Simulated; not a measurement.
Given:

CoPtO₂:
```
CoPtO2
1.0
    1.41062     0.81442     5.93433
   -1.41062     0.81442     5.93433
    0.00000    -1.62884     5.93433
Co Pt O
1 1 2
Direct
  0.50000   0.50000   0.50000
  0.00000   0.00000   0.00000
  0.11234   0.11234   0.11234
  0.88766   0.88766   0.88766
```

This is the r²SCAN-relaxed structure.

Question: All from plane-wave PAW r²SCAN, unless another level is named. Predict the electronic character.

Answer: metallic (no gap).

Question: What about the formation energy from the elements (no fitted shifts)?

Answer: -1.06 eV/atom.

Question: Next, the density of states at the Fermi level?

Answer: 0.09 states/eV per atom (mean over ±0.08 eV).

Question: And the gap with spin–orbit coupling?

Answer: none (metallic).

Space group R-3m. Symmetry was held in the r²SCAN relaxation. The run is not spin-polarised. No Hubbard U is applied. Without spin polarisation and U, an open-shell compound can come out a false metal. The references are the lowest solids computed at this level, not always the standard phases (solids in place of the gases). Spin–orbit coupling is left out wherever it is not named.

Potentials: the later of the program's two PAW sets.
